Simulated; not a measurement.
A run. Input:

Input:
```yaml
crystal:
  lattice:
    - [3.009618768, 1.7376042058, 4.6965173603]
    - [-3.009618768, 1.7376042058, 4.6965173603]
    - [0.0, -3.4752084117, 4.6965173603]
  atoms:
    - { symbol: K, position: [0.5, 0.5, 0.5] }
    - { symbol: K, position: [0.0, 0.0, 0.0] }
    - { symbol: Sn, position: [0.2429171068, 0.2429171068, 0.2429171068] }
    - { symbol: Sn, position: [0.7570828932, 0.7570828932, 0.7570828932] }
    - { symbol: O, position: [0.0, 0.5, 0.0] }
    - { symbol: O, position: [0.0, 0.0, 0.5] }
    - { symbol: O, position: [0.5, 0.0, 0.0] }
kpoints:
  mp_grid: { grid: [6, 6, 6] }
basis: { xc_grid: 2 }
hamiltonian:
  xc: pbesol
  pseudopotentials: { paw: { folder: ./paw }, kind: paw }
scf:
  occupations: { method: gaussian, width: 0.01 }
relax:
  f_tol: 0.002
  max_steps: 60
  cell: { stress_tol: 0.008 }
output: { eigenvalues: true }
```

Output (shortened):

```
Pseudopotential: K, paw, valence charge 9
Pseudopotential: Sn, paw, valence charge 14
Pseudopotential: O, paw, valence charge 6
Functional definition: PBEsol
Crystal: 7 atoms, lattice volume = 147.363 Å³
Basis set: ecut = 420 eV, 2865 PW (Γ), exchange–correlation on 80×80×80 points (8 copies of the dense FFT grid, shifted against one another)
Bands: 39, of which v1, the nominal top of the filled ones, is band 32 counted from 1 (31 counted from 0)
Symmetry: 12 space group operations
Space group: R-3m (ITA 166), of the structure as read, at distance tolerance 5.3e-5 Å
k-points: 32 of 216
SCF iter   1: F=—  HF=-16618.856049 eV  |F-HF|=—  |Δ(HF+E_count)|=         —  Δρ=6.61e-2  dr2=7.16e0  ethr=3.10e-3  ⟨swp⟩=9.8  Hψ=6145  notcnv=0
preconditioner: auto → Resta (q_TF=auto, 2.374 Å⁻¹)
SCF iter   2: F=—  HF=-16617.155439 eV  |F-HF|=—  |Δ(HF+E_count)|=    1.70e0  Δρ=2.04e-2  dr2=9.59e-1  ethr=3.10e-3  ⟨swp⟩=3.8  Hψ=2970  notcnv=0  defer=68
SCF iter   3: F=—  HF=-16616.896756 eV  |F-HF|=—  |Δ(HF+E_count)|=   2.59e-1  Δρ=6.92e-3  dr2=8.33e-2  ethr=1.50e-3  ⟨swp⟩=3.9  Hψ=2554  notcnv=0  defer=70
SCF iter   4: F=—  HF=-16616.887515 eV  |F-HF|=—  |Δ(HF+E_count)|=   9.24e-3  Δρ=1.82e-3  dr2=5.53e-3  ethr=1.30e-4  ⟨swp⟩=4.3  Hψ=2532  notcnv=0  defer=74
SCF iter   5: F=—  HF=-16616.888190 eV  |F-HF|=—  |Δ(HF+E_count)|=   6.76e-4  Δρ=3.85e-4  dr2=2.54e-4  ethr=8.65e-6  ⟨swp⟩=4.1  Hψ=2147  notcnv=0  defer=73
SCF iter   6: F=—  HF=-16616.888386 eV  |F-HF|=—  |Δ(HF+E_count)|=   1.95e-4  Δρ=8.72e-5  dr2=1.19e-5  ethr=3.96e-7  ⟨swp⟩=2.5  Hψ=2126  notcnv=0  defer=74
SCF iter   7: F=—  HF=-16616.888393 eV  |F-HF|=—  |Δ(HF+E_count)|=   6.99e-6  Δρ=2.95e-5  dr2=1.75e-6  ethr=1.87e-8  ⟨swp⟩=2.0  Hψ=2171  notcnv=0  defer=74
SCF iter   8: F=-16616.888393 eV  HF=-16616.888393 eV  |F-HF|=4.69e-9  |Δ(HF+E_count)|=   1.25e-7  Δρ=7.32e-6  dr2=8.65e-8  ethr=1.56e-10  ⟨swp⟩=14.3  Hψ=8034  notcnv=0
SCF 1 converged in 8 iterations: F = -16616.888393 eV  dr2 = 8.65e-8
relax step   1: F+E_penalty+E_count = -16616.88839252 eV  Δ(F+E_penalty+E_count) = +0.000e0 eV  max|allowed force component| = 8.338e-3 eV/Å  Δτ_max = 0.0000 Å  P = +0.027 GPa  Ω = 147.363 Å³  (8 SCF iters, dr2 threshold 1.00e-7 eV, accepted)
Crystal: 7 atoms, lattice volume = 147.389 Å³
iter 1 solved again at ethr=2.40e-9 eV; its pass at ethr=3.10e-3 eV (dr2=1.53e-6 eV) is discarded
SCF iter   1: F=—  HF=-16616.888368 eV  |F-HF|=—  |Δ(HF+E_count)|=         —  Δρ=3.23e-5  dr2=1.27e-6  ethr=2.40e-9  ⟨swp⟩=3.0  Hψ=6536  notcnv=0
preconditioner: auto → Resta (q_TF=auto, 2.374 Å⁻¹)
SCF iter   2: F=—  HF=-16616.888376 eV  |F-HF|=—  |Δ(HF+E_count)|=   8.22e-6  Δρ=1.22e-5  dr2=3.54e-7  ethr=1.98e-9  ⟨swp⟩=2.8  Hψ=1993  notcnv=0
SCF iter   3: F=—  HF=-16616.888376 eV  |F-HF|=—  |Δ(HF+E_count)|=   2.21e-8  Δρ=8.78e-6  dr2=1.08e-7  ethr=5.53e-10  ⟨swp⟩=2.0  Hψ=1560  notcnv=0
SCF iter   4: F=—  HF=-16616.888376 eV  |F-HF|=—  |Δ(HF+E_count)|=   1.92e-9  Δρ=1.95e-6  dr2=6.43e-9  ethr=1.69e-10  ⟨swp⟩=2.0  Hψ=1886  notcnv=0
SCF iter   5: F=-16616.888376 eV  HF=-16616.888376 eV  |F-HF|=1.82e-10  |Δ(HF+E_count)|=   1.94e-9  Δρ=5.23e-7  dr2=4.62e-10  ethr=6.79e-12  ⟨swp⟩=5.0  Hψ=4314  notcnv=0
SCF 2 converged in 5 iterations: F = -16616.888376 eV  dr2 = 4.62e-10
relax step   2: F+E_penalty+E_count = -16616.88837572 eV  Δ(F+E_penalty+E_count) = +1.679e-5 eV  max|allowed force component| = 1.751e-3 eV/Å  Δτ_max = 0.0003 Å  P = +0.006 GPa  Ω = 147.389 Å³  energy of the carried Pulay correction = -2.523e-5 eV  (5 SCF …
Crystal: 7 atoms, lattice volume = 147.389 Å³
iter 1 solved again at ethr=7.68e-8 eV; its pass at ethr=3.10e-3 eV (dr2=4.92e-5 eV) is discarded
SCF iter   1: F=—  HF=-16616.888400 eV  |F-HF|=—  |Δ(HF+E_count)|=         —  Δρ=5.77e-6  dr2=2.02e-9  ethr=7.68e-8  ⟨swp⟩=4.0  Hψ=10187  notcnv=0
preconditioner: auto → Resta (q_TF=auto, 2.374 Å⁻¹)
SCF iter   2: F=—  HF=-16616.888406 eV  |F-HF|=—  |Δ(HF+E_count)|=   6.11e-6  Δρ=2.98e-6  dr2=7.01e-10  ethr=3.15e-12  ⟨swp⟩=3.8  Hψ=3340  notcnv=0
SCF iter   3: F=—  HF=-16616.888406 eV  |F-HF|=—  |Δ(HF+E_count)|=   9.95e-8  Δρ=1.10e-6  dr2=2.47e-10  ethr=1.10e-12  ⟨swp⟩=2.0  Hψ=1885  notcnv=0
SCF iter   4: F=—  HF=-16616.888406 eV  |F-HF|=—  |Δ(HF+E_count)|=   1.44e-8  Δρ=1.22e-7  dr2=1.91e-11  ethr=1.00e-12  ⟨swp⟩=2.0  Hψ=1421  notcnv=0
SCF iter   5: F=—  HF=-16616.888406 eV  |F-HF|=—  |Δ(HF+E_count)|=  1.09e-11  Δρ=8.70e-8  dr2=4.92e-12  ethr=1.00e-12  ⟨swp⟩=1.0  Hψ=1248  notcnv=0
SCF iter   6: F=-16616.888406 eV  HF=-16616.888406 eV  |F-HF|=0.00e0  |Δ(HF+E_count)|=  5.46e-11  Δρ=1.31e-8  dr2=2.32e-13  ethr=1.00e-12  ⟨swp⟩=5.8  Hψ=5078  notcnv=0
SCF 3 converged in 6 iterations: F = -16616.888406 eV  dr2 = 2.32e-13
relax step   3: F+E_penalty+E_count = -16616.88840638 eV  Δ(F+E_penalty+E_count) = -3.066e-5 eV  max|allowed force component| = 1.762e-3 eV/Å  Δτ_max = 0.0000 Å  P = +0.006 GPa  Ω = 147.389 Å³  stress off target by 6.58e-3 GPa  SCF on the basis re-selected at …
basis re-selected at this cell: Δ(F+E_penalty+E_count) = -3.066e-5 eV, ΔP = +0.000 GPa vs the last step
the relaxation is at rest under the 12 symmetry operations that the run kept from its start: a minimum is not shown …
SCF converged after 6 iterations
Stability not checked: this state was not tested for a lower state beside it, because too few of the mixer's solves of this state at the end of the SCF gave a …
Free energy (F): -16616.888406 eV
Harris-Foulkes:  -16616.888406 eV  (|F-HF|=0.00e0)
Internal energy: -16616.888406 eV  (E = F + TS)
E sigma→0 (E₀):  -16616.888406 eV
Fermi energy:    7.294772 eV
--- Per-component energies (eV) ---
  E_band       = -460.873160
  E_kinetic    = 1350.352046
  E_local      = -5031.410255  (includes V_loc(G=0)·N_el)
  E_nonlocal   = 480.000613
  E_hartree    = 2169.526493
  E_xc         = -729.155796
  E_vxc        = -761.591376  (∫ρ·V_xc dr)
  E_paw        = -10587.454641  (= ΣΔE_a)
  E_vpaw       = -837.280107  (= ΣTr[D̂ρ^β])
  E_aug_tail   = 0.002960  (compensation charges beyond the density's cutoff)
  E_ewald      = -4269.641138
  E_core_change = 0.891313  (= ΣΔE_core)
  E_smearing   =  0.000000  (= −TS)
  E_closure    = 0.000000  (closes the sum)
  Σ components = -16616.888406   (vs F -16616.888406, Δ=0.00e0)
  [band-id]    e_kinetic+e_local+e_nonlocal+2·e_hartree+e_vxc+e_vpaw+e_augmentation_tail = -460.873135   (vs E_band -460.873160, Δ=2.53e-5)
--- Forces (eV/Å), atoms counted from 1 ---
  atom   1  K      0.00000000     0.00000000     0.00000000
  atom   2  K      0.00000000     0.00000000     0.00000000
  atom   3  Sn     0.00000000     0.00000000     0.00176241
  atom   4  Sn     0.00000000     0.00000000    -0.00176241
  atom   5  O      0.00000000     0.00000000     0.00000000
  atom   6  O      0.00000000     0.00000000     0.00000000
  atom   7  O      0.00000000     0.00000000     0.00000000
  max |Σ_I F_I| component: 9.25e-18 eV/Å
--- Stress (GPa, compression-positive) ---
        0.006577       0.000000       0.000000
        0.000000       0.006577       0.000000
        0.000000       0.000000       0.004984
  P = ⅓ Tr σ = 0.0060 GPa (0.060 kbar)
--- Band table (eV; the first three rows and the last of 32) ---
  k-point 0: bands = ["-23.2344", "-23.1452", "-14.7704", "-14.7704", "-14.3717", "-14.3717", "-14.2382", "-14.2382", "-14.2203", "-14.2203", "-14.1902", "-14.1776", "-11.8074", "-10.2097", "-10.2097", "-6.9096", "-6.8579", "-6.8579", "-6.7561", "-6.7561", …
  k-point 1: bands = ["-23.2339", "-23.1454", "-14.7690", "-14.7525", "-14.4037", "-14.3733", "-14.2391", "-14.2373", "-14.2216", "-14.2216", "-14.1885", "-14.1762", "-11.7253", "-10.3295", "-10.2118", "-6.9082", "-6.8461", "-6.8371", "-6.7595", "-6.7508", …
  k-point 2: bands = ["-23.2328", "-23.1460", "-14.7661", "-14.7036", "-14.4801", "-14.3765", "-14.2384", "-14.2347", "-14.2249", "-14.2244", "-14.1844", "-14.1759", "-11.5114", "-10.6149", "-10.2159", "-6.9064", "-6.8196", "-6.8028", "-6.7692", "-6.7396", …
  k-point 31: bands = ["-23.2326", "-23.1455", "-14.7654", "-14.7654", "-14.3790", "-14.3790", "-14.2353", "-14.2353", "-14.2231", "-14.2231", "-14.1845", "-14.1806", "-11.8495", "-10.2217", "-10.2217", "-6.9275", "-6.8207", "-6.8207", "-6.7471", "-6.7471", …
--- Relaxed structure (2 steps of the walk, 2 accepted, 1 SCFs on fresh bases) ---
  F+E_penalty+E_count = -16616.88840638 eV   max|allowed force component| = 1.762e-3 eV/Å   (the final SCF, on the basis selected at the relaxed cell)
  cell:  # Å, volume = 147.3892 Å³
    - [3.0101466384947173, 1.7379089720185081, 4.695692314613939]
    - [-3.0101466384947173, 1.7379089720185081, 4.695692314613939]
    - [0.0, -3.475817944087008, 4.695692314595437]
  atoms:
    - { symbol: K, position: [0.5000000000000001, 0.5000000000000001, 0.5] }
    - { symbol: K, position: [0.0, 0.0, 0.0] }
    - { symbol: Sn, position: [0.24293731703790503, 0.24293731703790503, 0.242937317037905] }
    - { symbol: Sn, position: [0.7570626829620952, 0.7570626829620952, 0.7570626829620951] }
    - { symbol: O, position: [2.7755575615628914e-17, 0.5, 0.0] }
    - { symbol: O, position: [2.7755575615628914e-17, 2.7755575615628914e-17, 0.5] }
    - { symbol: O, position: [0.5, 2.7755575615628914e-17, 0.0] }
```

Cost: around 40 core-seconds (rough) on shared cores.

The first step of the workflow began from a Materials Project structure, measured or hypothetical; the Crystallography Open Database files this formula in space group No. 166, but the cells were not matched. Whether it is the stable phase at ambient conditions was not checked. The cell was relaxed with PBEsol under the symmetry of its start; whether a distortion lowers the energy is not shown. Scalar-relativistic: spin–orbit coupling is off unless named, which matters more the heavier the elements.

Potentials: the earlier of the program's two PAW sets. The files were generated under PBE; for other functionals the program regenerates the frozen cores, and for LDA and PBEsol the local potential too.

The program is a plane-wave DFT code.
